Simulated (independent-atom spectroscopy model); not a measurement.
**Angle-resolved photoemission from 0.58 nm In on Si**

Calculated: angle-resolved photoelectron peak ratio of a uniform film on a substrate, with effective attenuation lengths from TPP-2M inelastic mean free paths (nominal band gaps) corrected for elastic scattering by the single-scattering albedo, Dirac-Hartree-Slater cross sections, magic-angle geometry in the dipole approximation. Angles are from the surface normal. Film In (6.52 g/cm³) on Si (2.33 g/cm³), photon energy 1486.7 eV, peaks In 3d5/2 (film) and Si 2s (substrate).

Attenuation lengths: 2.06 nm for the film peak in the film, 2.55 nm for the substrate peak in the film and 2.75 nm in the substrate.

The ratio is R = R∞·[1 − exp(−d/(L_f cos θ))]/exp(−d/(L_s cos θ)), with L_f and L_s the first two lengths and R∞ = 7.042 the ratio of the bulk signals, which holds the third.

```tsv
emission angle (°)	film/substrate ratio
0	2.16
10	2.20
20	2.32
30	2.54
40	2.91
45	3.18
50	3.55
55	4.05
```
